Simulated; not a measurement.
Input file for the program:

Input:
```yaml
crystal:
  lattice:
    - [3.1849476581, -2.037829656, 0.0]
    - [3.1849476581, 2.037829656, 0.0]
    - [0.0, 0.0, 8.1919082759]
  atoms:
    - { symbol: Cl, position: [0.6219683556, 0.3780316444, 0.3932365683] }
    - { symbol: Cl, position: [0.8780316444, 0.1219683556, 0.8932365683] }
    - { symbol: Cl, position: [0.1219683556, 0.8780316444, 0.1067634317] }
    - { symbol: Cl, position: [0.3780316444, 0.6219683556, 0.6067634317] }
kpoints:
  mp_grid: { grid: [8, 8, 4] }
  band_path:
    path:
      - [[0.0, 0.0, 0.0], [0.5, 0.5, 0.0], [0.3523460689, 0.6476539311, 0.0]]  # Γ-Y-F_0
      - [[-0.3523460689, 0.3523460689, 0.0], [0.0, 0.0, 0.0], [0.0, 0.0, 0.5], [-0.3523460689, 0.3523460689, 0.5]]  # Δ_0-Γ-Z-B_0
      - [[0.3523460689, 0.6476539311, 0.5], [0.5, 0.5, 0.5], [0.5, 0.5, 0.0]]  # G_0-T-Y
      - [[0.0, 0.0, 0.0], [0.0, 0.5, 0.0], [0.0, 0.5, 0.5], [0.0, 0.0, 0.5], [0.5, 0.5, 0.5]]  # Γ-S-R-Z-T
      - [VBM, CBM]
    npoints: 10
hamiltonian:
  xc: r2scan
  dispersion: d4
  pseudopotentials: { kind: paw }
scf:
  n_extra_bands: 8
  convergence: { dr2_threshold: 0.0000000001 }
  occupations: { method: fixed }
checkpoint: { write: static.run }
output:
  forces: true
  stress: true
  eigenvalues: true
  cutoff_correction: 700 eV
  dos:
    e_range: [-15.0, 12.0]
    de: 0.05
    nscf_kmesh: { grid: [12, 12, 5] }
    projected: { site_lists: { cell: [Cl] } }
```

Output (shortened):

```
Pseudopotential: Cl, paw, valence charge 7
Functional definition: r2SCAN
Crystal: 4 atoms, lattice volume = 106.337 Å³
Basis set: ecut = 500 eV, 2717 PW (Γ), exchange–correlation on 120×120×240 points (64 copies of the dense FFT grid, shifted against one another)
Bands: 22, of which v1, the nominal top of the filled ones, is band 14 counted from 1 (13 counted from 0)
Symmetry: 8 space group operations
Space group: Cmce (ITA 64), of the structure as read, at distance tolerance 4.7e-5 Å
k-points: 63 of 256
SCF iter   1: F=—  HF=-4334.780494 eV  |F-HF|=—  |Δ(HF+E_count)|=         —  Δρ=5.65e-3  dr2=2.52e-2  dr2_τ=7.09e-2  ethr=1.77e-3  ⟨swp⟩=5.0  Hψ=6323  notcnv=0  defer=378
preconditioner: auto → Resta (q_TF=auto, 2.184 Å⁻¹)
SCF iter   2: F=—  HF=-4334.789129 eV  |F-HF|=—  |Δ(HF+E_count)|=   8.64e-3  Δρ=2.64e-3  dr2=4.17e-3  dr2_τ=1.83e-4  ethr=9.02e-5  ⟨swp⟩=2.4  Hψ=2685  notcnv=0  defer=378
SCF iter   3: F=—  HF=-4334.788030 eV  |F-HF|=—  |Δ(HF+E_count)|=   1.10e-3  Δρ=5.05e-4  dr2=1.00e-4  dr2_τ=1.69e-5  ethr=1.49e-5  ⟨swp⟩=2.0  Hψ=1920  notcnv=0  defer=378
SCF iter   4: F=—  HF=-4334.788109 eV  |F-HF|=—  |Δ(HF+E_count)|=   7.90e-5  Δρ=1.17e-4  dr2=6.59e-6  dr2_τ=4.50e-7  ethr=3.57e-7  ⟨swp⟩=3.0  Hψ=2062  notcnv=0  defer=378
SCF iter   5: F=—  HF=-4334.788113 eV  |F-HF|=—  |Δ(HF+E_count)|=   3.64e-6  Δρ=1.09e-5  dr2=1.18e-7  dr2_τ=1.20e-8  ethr=2.35e-8  ⟨swp⟩=2.0  Hψ=1924  notcnv=0  defer=356
SCF iter   6: F=—  HF=-4334.788114 eV  |F-HF|=—  |Δ(HF+E_count)|=   1.13e-6  Δρ=2.00e-6  dr2=2.89e-9  dr2_τ=2.47e-10  ethr=4.22e-10  ⟨swp⟩=2.0  Hψ=1825  notcnv=0  defer=236
SCF iter   7: F=-4334.788114 eV  HF=-4334.788114 eV  |F-HF|=4.09e-11  |Δ(HF+E_count)|=   5.32e-9  Δρ=2.68e-7  dr2=8.01e-11  dr2_τ=6.57e-12  ethr=1.00e-12  ⟨swp⟩=11.0  Hψ=9766  notcnv=0
SCF 1 converged in 7 iterations: F = -4334.788114 eV  dr2 = 8.01e-11
NSCF: frozen V_eff on 52 k-points
NSCF: frozen V_eff on 52 k-points
NSCF: frozen V_eff on 52 k-points
NSCF: frozen V_eff on 52 k-points
NSCF: frozen V_eff on 41 k-points
NSCF: frozen V_eff on 8 k-points
NSCF: frozen V_eff on 7 k-points
NSCF: frozen V_eff on 5 k-points
NSCF: frozen V_eff on 125 k-points
NSCF: frozen V_eff on 129 k-points
SCF converged after 7 iterations
Free energy (F): -4334.788114 eV
Harris-Foulkes:  -4334.788114 eV  (|F-HF|=4.09e-11)
Internal energy: -4334.788114 eV  (E = F + TS)
E sigma→0 (E₀):  -4334.788114 eV
Estimated correction to a cutoff of 700 eV: -0.003029 eV
Fermi energy:    0.897091 eV
--- Per-component energies (eV) ---
  E_band       = -147.099635
  E_kinetic    = 637.160192
  E_local      = -1045.884204  (includes V_loc(G=0)·N_el)
  E_nonlocal   = 113.975603
  E_hartree    = 315.939384
  E_xc         = -412.063952
  E_vxc        = -532.981590  (∫ρ·V_xc dr)
  E_paw        = -2664.484178  (= ΣΔE_a)
  E_vpaw       = 20.396290  (= ΣTr[D̂ρ^β])
  E_aug_tail   = 0.000149  (compensation charges beyond the density's cutoff)
  E_vtau       = 28.355007  (kinetic-family band-sum trace: ∫τ·v_τ [+ j·A + Jᵃ·Aᵃ] dr)
  E_ewald      = -1278.591347
  E_disp       = -0.294135  (pairwise vdW)
  E_core_change = -0.545627  (= ΣΔE_core)
  E_smearing   =  0.000000  (= −TS)
  E_closure    = 0.000000  (closes the sum)
  Σ components = -4334.788114   (vs F -4334.788114, Δ=0.00e0)
  [band-id]    e_kinetic+e_local+e_nonlocal+2·e_hartree+e_vxc+e_vpaw+e_augmentation_tail+e_vtau = -147.099783   (vs E_band -147.099635, Δ=-1.48e-4)
--- Forces (eV/Å), atoms counted from 1 ---
  atom   1  Cl     0.00000000    -0.00013821     0.00052936
  atom   2  Cl     0.00000000     0.00013821     0.00052936
  atom   3  Cl     0.00000000    -0.00013821    -0.00052936
  atom   4  Cl     0.00000000     0.00013821    -0.00052936
  max |Σ_I F_I| component: 2.08e-17 eV/Å
--- Stress (GPa, compression-positive) ---
        0.005037       0.000000       0.000000
        0.000000      -0.002264       0.000000
        0.000000       0.000000      -0.002006
  P = ⅓ Tr σ = 0.0003 GPa (0.003 kbar)
--- Band table (eV; the first three rows and the last of 63) ---
  k-point 0: bands = ["-16.7142", "-16.3914", "-12.6280", "-11.7004", "-5.0215", "-3.6051", "-1.8433", "-1.7374", "-1.5417", "-1.4274", "-0.0253", "0.5048", "0.7756", "0.8971", "3.5171", "4.4656", "8.4588", "8.5738", "9.8973", "11.5231", "12.1515", "12.1969"]
  k-point 1: bands = ["-16.6722", "-16.4449", "-12.4958", "-11.8427", "-4.8326", "-3.8544", "-1.7695", "-1.6436", "-1.5258", "-1.4450", "-0.0325", "0.3743", "0.7943", "0.8802", "3.6315", "4.2930", "8.6101", "8.7206", "10.1852", "11.3284", "12.0361", "12.0482"]…
  k-point 2: bands = ["-16.5643", "-16.5643", "-12.1742", "-12.1742", "-4.3677", "-4.3677", "-1.6314", "-1.6314", "-1.4862", "-1.4862", "0.1049", "0.1049", "0.8382", "0.8382", "3.9347", "3.9347", "8.8177", "8.8177", "10.8429", "10.8429", "11.9446", "11.9446"]
  k-point 62: bands = ["-16.3360", "-16.3360", "-12.0196", "-12.0196", "-4.3062", "-4.3062", "-3.1562", "-3.1562", "-1.9584", "-1.9584", "-0.0148", "-0.0148", "0.0694", "0.0694", "3.8581", "3.8581", "10.2891", "10.2891", "11.1847", "11.1847", "11.5692", "11.5692"]
```

Cost: around 100 core-seconds (rough) on shared cores.

The r²SCAN+D4 relaxation kept the symmetry of its start. The substance is a gas or liquid at ambient conditions; this is its low-temperature solid.

Potentials: the later of the program's two PAW sets.

The program is a plane-wave DFT code.
